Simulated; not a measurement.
HfScTaN3 (P3m1), relaxed and computed with several functionals (plane waves, PAW).

```
functional  a (Å)  c (Å)  V (Å³/atom)  ΔH_f (eV/atom)
----------  -----  -----  -----------  --------------
r²SCAN        ___    ___          ___             ___
PBE         3.174  7.743        11.26           -1.54
PBEsol      3.142  7.668        10.93           -1.74
```

### Question
What belongs in the gaps?

### Answer

- r²SCAN, a (Å): 3.162
- r²SCAN, c (Å): 7.706
- r²SCAN, V (Å³/atom): 11.12
- r²SCAN, ΔH_f (eV/atom): -1.75

Typed or built starts, not in the databases checked: HfScTaN3, P3m1 (Pearson symbol hP6). All cells were relaxed under the symmetry of their starts (and spin orders); stability against distortions was not tested throughout. Rows with no word on spin ran without spin polarisation. Scalar-relativistic: spin–orbit coupling is off unless named, which matters more the heavier the elements.

Potentials: the later of the program's two PAW sets.

The program is a plane-wave DFT code.

Formation energies count from the lowest solids of the elements computed at the same level, not from gases.
